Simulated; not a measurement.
Values for one crystal, relaxed and computed with DFT-r²SCAN with PAW potentials; other levels are named.

| Item | Result |
|---|---|
| Volume per atom | 13.86 Å³ |
| Electronic character | metallic (no gap) |
| Hill bulk and shear moduli | 101 and 50.5 GPa |
| Formation energy from the elements (no fitted shifts) | -0.27 eV/atom |
| Bulk modulus (Birch–Murnaghan fit) | 96.9 GPa |
| Young's modulus | 130 GPa |
| Poisson's ratio | 0.29 |

**Question.** Which of these materials gives this?
A) MnAl, CsCl type
B) MnNi3, Cu3Au type
C) MnGa4, Im-3m (Mn on 2a, Ga on 8c)
D) ScPd, CsCl type

**Answer.** A, MnAl, CsCl type

Space group Pm-3m (CsCl type). The workflow started from a Materials Project entry (that database holds measured and hypothetical structures alike); the Crystallography Open Database copy checked does not list it. With Mn and Al taken as one species the cell has the higher symmetry Im-3m, so it may be an ordered model of a mixed-site phase. Whether it is the stable phase at ambient conditions was not checked. The cell was relaxed with r²SCAN under the symmetry of its start; its stability against distortions is not shown here. The final state is ferromagnetic, chosen from 4 collinear starts compared on coarse meshes (ties went to the first, and starts can fall back to one state), not a proven ground state. Other orbital occupations within this spin state were not tried. As this level gives no gap, shear constants depend on the k-mesh and smearing (Fermi–Dirac, 0.1 eV here). The references are the lowest solids computed at this level, not always the standard phases. The manganese reference at this level is an antiferromagnetic Cmcm phase, not α-Mn (plain r²SCAN puts it about 0.13 eV/atom below the α-Mn state found).

Potentials: the later of the program's two PAW sets.
